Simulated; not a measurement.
Input file for the program:

Input:
```yaml
crystal:
  lattice:
    - [-2.10905375, 2.10905375, 2.10905375]
    - [2.10905375, -2.10905375, 2.10905375]
    - [2.10905375, 2.10905375, -2.10905375]
  atoms:
    - { symbol: Na, position: [0.0, 0.0, 0.0] }
kpoints:
  mp_grid: { grid: [14, 14, 14] }
hamiltonian:
  xc: r2scan
  dispersion: d4
  pseudopotentials: { kind: paw }
scf:
  occupations: { method: gaussian, width: 0.1 }
relax:
  f_tol: 0.01
  max_steps: 60
  cell: { stress_tol: 0.004 }
output: { eigenvalues: true }
```

Output (shortened):

```
Pseudopotential: Na, paw, valence charge 9
Functional definition: r2SCAN
Crystal: 1 atoms, lattice volume = 37.525 Å³
Basis set: ecut = 500 eV, 959 PW (Γ), exchange–correlation on 108×108×108 points (64 copies of the dense FFT grid, shifted against one another)
Bands: 9, of which v1, the nominal top of the filled ones, is band 5 counted from 1 (4 counted from 0)
Symmetry: 48 space group operations
Space group: Im-3m (ITA 229), of the structure as read, at distance tolerance 3.3e-5 Å
k-points: 104 of 2744
SCF iter   1: F=—  HF=-1488.624827 eV  |F-HF|=—  |Δ(HF+E_count)|=         —  Δρ=7.22e-3  dr2=8.66e-3  dr2_τ=1.20e-4  ethr=1.77e-3  ⟨swp⟩=5.0  Hψ=6077  notcnv=0
preconditioner: auto → Kerker (q_TF=auto, 2.151 Å⁻¹)
SCF iter   2: F=—  HF=-1488.619626 eV  |F-HF|=—  |Δ(HF+E_count)|=   5.20e-3  Δρ=2.36e-3  dr2=1.08e-3  dr2_τ=3.07e-4  ethr=9.62e-5  ⟨swp⟩=2.0  Hψ=2628  notcnv=0  defer=45
SCF iter   3: F=—  HF=-1488.619849 eV  |F-HF|=—  |Δ(HF+E_count)|=   2.23e-4  Δρ=6.29e-4  dr2=8.29e-5  dr2_τ=1.83e-5  ethr=1.20e-5  ⟨swp⟩=2.0  Hψ=1359  notcnv=0  defer=45
SCF iter   4: F=—  HF=-1488.619983 eV  |F-HF|=—  |Δ(HF+E_count)|=   1.34e-4  Δρ=7.17e-5  dr2=2.09e-6  dr2_τ=1.82e-7  ethr=9.21e-7  ⟨swp⟩=2.5  Hψ=1351  notcnv=0  defer=45
SCF iter   5: F=—  HF=-1488.619985 eV  |F-HF|=—  |Δ(HF+E_count)|=   1.73e-6  Δρ=2.12e-5  dr2=2.53e-7  dr2_τ=7.30e-9  ethr=2.32e-8  ⟨swp⟩=2.5  Hψ=1345  notcnv=0  defer=45
SCF iter   6: F=-1488.619985 eV  HF=-1488.619985 eV  |F-HF|=7.86e-9  |Δ(HF+E_count)|=   1.64e-7  Δρ=4.83e-6  dr2=4.88e-9  dr2_τ=1.04e-9  ethr=1.11e-9  ⟨swp⟩=6.3  Hψ=4431  notcnv=0
SCF 1 converged in 6 iterations: F = -1488.619985 eV  dr2 = 4.88e-9
relax step   1: F+E_penalty+E_count = -1488.61998453 eV  Δ(F+E_penalty+E_count) = +0.000e0 eV  max|allowed force component| = 0.000e0 eV/Å  Δτ_max = 0.0000 Å  P = +0.010 GPa  Ω = 37.525 Å³  (6 SCF iters, dr2 threshold 1.00e-7 eV, accepted)
Crystal: 1 atoms, lattice volume = 37.535 Å³
iter 1 solved again at ethr=1.26e-10 eV; its pass at ethr=3.10e-3 eV (dr2=1.13e-8 eV) is discarded
SCF iter   1: F=—  HF=-1488.619984 eV  |F-HF|=—  |Δ(HF+E_count)|=         —  Δρ=5.95e-6  dr2=4.34e-9  dr2_τ=1.02e-7  ethr=1.26e-10  ⟨swp⟩=2.0  Hψ=8568  notcnv=0
preconditioner: auto → Kerker (q_TF=auto, 2.150 Å⁻¹)
SCF iter   2: F=—  HF=-1488.619985 eV  |F-HF|=—  |Δ(HF+E_count)|=   4.68e-7  Δρ=2.88e-6  dr2=2.65e-9  dr2_τ=3.40e-10  ethr=4.82e-11  ⟨swp⟩=2.0  Hψ=1407  notcnv=0
SCF iter   3: F=—  HF=-1488.619985 eV  |F-HF|=—  |Δ(HF+E_count)|=   1.48e-9  Δρ=1.72e-6  dr2=9.38e-10  dr2_τ=6.57e-11  ethr=2.94e-11  ⟨swp⟩=2.4  Hψ=1302  notcnv=0
SCF iter   4: F=-1488.619985 eV  HF=-1488.619985 eV  |F-HF|=7.41e-11  |Δ(HF+E_count)|=   1.30e-9  Δρ=7.66e-7  dr2=9.61e-11  dr2_τ=3.90e-12  ethr=3.01e-12  ⟨swp⟩=2.4  Hψ=3164  notcnv=0
SCF 2 converged in 4 iterations: F = -1488.619985 eV  dr2 = 9.61e-11
relax step   2: F+E_penalty+E_count = -1488.61998462 eV  Δ(F+E_penalty+E_count) = -8.877e-8 eV  max|allowed force component| = 0.000e0 eV/Å  Δτ_max = 0.0000 Å  P = +0.008 GPa  Ω = 37.535 Å³  energy of the carried Pulay correction = -4.630e-7 eV  (4 SCF iters, …
Crystal: 1 atoms, lattice volume = 37.575 Å³
iter 1 solved again at ethr=1.85e-9 eV; its pass at ethr=3.10e-3 eV (dr2=1.66e-7 eV) is discarded
SCF iter   1: F=—  HF=-1488.619974 eV  |F-HF|=—  |Δ(HF+E_count)|=         —  Δρ=1.18e-5  dr2=3.23e-8  dr2_τ=1.91e-6  ethr=1.85e-9  ⟨swp⟩=2.0  Hψ=8573  notcnv=0
preconditioner: auto → Kerker (q_TF=auto, 2.150 Å⁻¹)
SCF iter   2: F=—  HF=-1488.619984 eV  |F-HF|=—  |Δ(HF+E_count)|=   9.47e-6  Δρ=8.55e-6  dr2=1.21e-8  dr2_τ=9.70e-10  ethr=3.59e-10  ⟨swp⟩=2.4  Hψ=1453  notcnv=0
SCF iter   3: F=—  HF=-1488.619984 eV  |F-HF|=—  |Δ(HF+E_count)|=  1.81e-10  Δρ=5.31e-6  dr2=5.05e-9  dr2_τ=7.22e-10  ethr=1.34e-10  ⟨swp⟩=2.0  Hψ=1404  notcnv=0
SCF iter   4: F=—  HF=-1488.619984 eV  |F-HF|=—  |Δ(HF+E_count)|=   2.95e-9  Δρ=2.69e-6  dr2=1.28e-9  dr2_τ=2.00e-11  ethr=5.62e-11  ⟨swp⟩=2.0  Hψ=1405  notcnv=0
SCF iter   5: F=—  HF=-1488.619984 eV  |F-HF|=—  |Δ(HF+E_count)|=  4.84e-11  Δρ=1.98e-6  dr2=7.41e-10  dr2_τ=3.04e-11  ethr=1.43e-11  ⟨swp⟩=1.5  Hψ=1137  notcnv=0
SCF iter   6: F=—  HF=-1488.619984 eV  |F-HF|=—  |Δ(HF+E_count)|=  1.77e-10  Δρ=1.33e-6  dr2=3.43e-10  dr2_τ=1.77e-11  ethr=8.23e-12  ⟨swp⟩=1.6  Hψ=1119  notcnv=0
SCF iter   7: F=-1488.619984 eV  HF=-1488.619984 eV  |F-HF|=3.75e-11  |Δ(HF+E_count)|=  1.02e-10  Δρ=4.82e-7  dr2=4.67e-11  dr2_τ=2.57e-12  ethr=1.98e-12  ⟨swp⟩=4.0  Hψ=2603  notcnv=0
SCF 3 converged in 7 iterations: F = -1488.619984 eV  dr2 = 4.67e-11
relax step   3: F+E_penalty+E_count = -1488.61998369 eV  Δ(F+E_penalty+E_count) = +9.266e-7 eV  max|allowed force component| = 0.000e0 eV/Å  Δτ_max = 0.0000 Å  P = +0.000 GPa  Ω = 37.575 Å³  energy of the carried Pulay correction = -2.460e-6 eV  (7 SCF iters, …
Crystal: 1 atoms, lattice volume = 37.575 Å³
iter 1 solved again at ethr=5.49e-8 eV; its pass at ethr=3.10e-3 eV (dr2=4.94e-6 eV) is discarded
SCF iter   1: F=—  HF=-1488.619987 eV  |F-HF|=—  |Δ(HF+E_count)|=         —  Δρ=8.31e-7  dr2=3.69e-11  dr2_τ=1.82e-10  ethr=5.49e-8  ⟨swp⟩=3.5  Hψ=8759  notcnv=0
preconditioner: auto → Kerker (q_TF=auto, 2.150 Å⁻¹)
SCF iter   2: F=—  HF=-1488.619986 eV  |F-HF|=—  |Δ(HF+E_count)|=   8.21e-7  Δρ=4.94e-7  dr2=2.76e-11  dr2_τ=1.26e-11  ethr=4.11e-13 (applied; sched 1.00e-12)  ⟨swp⟩=2.8  Hψ=1662  notcnv=0
SCF iter   3: F=—  HF=-1488.619986 eV  |F-HF|=—  |Δ(HF+E_count)|=  6.59e-12  Δρ=1.68e-7  dr2=3.39e-12  dr2_τ=1.85e-12  ethr=3.07e-13 (applied; sched 1.00e-12)  ⟨swp⟩=2.0  Hψ=1352  notcnv=0
SCF iter   4: F=—  HF=-1488.619986 eV  |F-HF|=—  |Δ(HF+E_count)|=  1.14e-12  Δρ=9.26e-8  dr2=7.05e-13  dr2_τ=2.44e-13  ethr=3.77e-14 (applied; sched 1.00e-12)  ⟨swp⟩=2.0  Hψ=1404  notcnv=0
SCF iter   5: F=—  HF=-1488.619986 eV  |F-HF|=—  |Δ(HF+E_count)|=  2.27e-13  Δρ=4.49e-8  dr2=1.93e-13  dr2_τ=1.01e-14  ethr=7.83e-15 (applied; sched 1.00e-12)  ⟨swp⟩=2.0  Hψ=1405  notcnv=0
SCF iter   6: F=-1488.619986 eV  HF=-1488.619986 eV  |F-HF|=0.00e0  |Δ(HF+E_count)|=    0.00e0  Δρ=1.74e-8  dr2=3.79e-14  dr2_τ=1.19e-15  ethr=1.00e-12  ⟨swp⟩=3.0  Hψ=2291  notcnv=0
SCF 4 converged in 6 iterations: F = -1488.619986 eV  dr2 = 3.79e-14
relax step   4: F+E_penalty+E_count = -1488.61998587 eV  Δ(F+E_penalty+E_count) = -2.177e-6 eV  max|allowed force component| = 0.000e0 eV/Å  Δτ_max = 0.0000 Å  P = +0.000 GPa  Ω = 37.575 Å³  stress off target by 1.47e-4 GPa  SCF on the basis re-selected at …
basis re-selected at this cell: Δ(F+E_penalty+E_count) = -2.177e-6 eV, ΔP = +0.000 GPa vs the last step
dispersion: the relaxed geometry stands within reach of a switch of an atom's C6, across which e_disp changes (each atom's share, over what another start of …
SCF converged after 6 iterations
Stability not checked: this state was not tested for a lower state beside it, because too few of the mixer's solves of this state at the end of the SCF gave a …
Free energy (F): -1488.619986 eV
Harris-Foulkes:  -1488.619986 eV  (|F-HF|=0.00e0)
Internal energy: -1488.617008 eV  (E = F + TS)
E sigma→0 (E₀):  -1488.618497 eV
Entropy (-TS):   -0.002977 eV (-2.977 meV/atom)
Fermi energy:    1.675175 eV
--- Per-component energies (eV) ---
  E_band       = -252.697404
  E_kinetic    = 120.115178
  E_local      = -1449.540158  (includes V_loc(G=0)·N_el)
  E_nonlocal   = 115.899012
  E_hartree    = 531.348579
  E_xc         = -35.728039
  E_vxc        = -53.768713  (∫ρ·V_xc dr)
  E_paw        = -267.751622  (= ΣΔE_a)
  E_vpaw       = -52.944252  (= ΣTr[D̂ρ^β])
  E_aug_tail   = -0.000001  (compensation charges beyond the density's cutoff)
  E_vtau       = 4.844364  (kinetic-family band-sum trace: ∫τ·v_τ [+ j·A + Jᵃ·Aᵃ] dr)
  E_ewald      = -502.929202
  E_disp       = -0.004490  (pairwise vdW)
  E_core_change = -0.026267  (= ΣΔE_core)
  E_smearing   = -0.002977  (= −TS)
  E_closure    =  0.000000  (closes the sum)
  Σ components = -1488.619986   (vs F -1488.619986, Δ=0.00e0)
  [band-id]    e_kinetic+e_local+e_nonlocal+2·e_hartree+e_vxc+e_vpaw+e_augmentation_tail+e_vtau = -252.697411   (vs E_band -252.697404, Δ=-7.19e-6)
--- Forces (eV/Å), atoms counted from 1 ---
  atom   1  Na     0.00000000     0.00000000     0.00000000
  max |Σ_I F_I| component: 0.0 eV/Å
--- Stress (GPa, compression-positive) ---
        0.000147       0.000000       0.000000
        0.000000       0.000147       0.000000
        0.000000       0.000000       0.000147
  P = ⅓ Tr σ = 0.0001 GPa (0.001 kbar)
--- Band table (eV; the first three rows and the last of 104) ---
  k-point 0: bands = ["-53.8241", "-24.2179", "-24.2179", "-24.2179", "-1.7667", "14.2330", "14.2330", "14.2330", "15.3712"]
  k-point 1: bands = ["-53.8240", "-24.2197", "-24.2185", "-24.2179", "-1.6714", "12.9830", "13.6030", "13.9120", "14.5875"]
  k-point 2: bands = ["-53.8238", "-24.2245", "-24.2201", "-24.2179", "-1.3865", "10.9882", "12.6857", "13.3117", "13.7068"]
  k-point 103: bands = ["-53.8208", "-24.2430", "-24.2430", "-24.2430", "6.4445", "6.4445", "6.9608", "6.9608", "6.9608"]
--- Relaxed structure (3 steps of the walk, 3 accepted, 1 SCFs on fresh bases) ---
  F+E_penalty+E_count = -1488.61998587 eV   max|allowed force component| = 0.000e0 eV/Å   (the final SCF, on the basis selected at the relaxed cell)
  cell:  # Å, volume = 37.5751 Å³
    - [-2.10998753759301, 2.10998753759301, 2.10998753759301]
    - [2.10998753759301, -2.10998753759301, 2.10998753759301]
    - [2.10998753759301, 2.10998753759301, -2.10998753759301]
  atoms:
    - { symbol: Na, position: [0.0, 0.0, 0.0] }
```

Cost: around 29 core-seconds (rough) on shared cores.

The cell was relaxed with r²SCAN+D4 under the symmetry of its start. The pairwise dispersion correction was not fitted to metals.

Potentials: the later of the program's two PAW sets.

The program is a plane-wave DFT code.
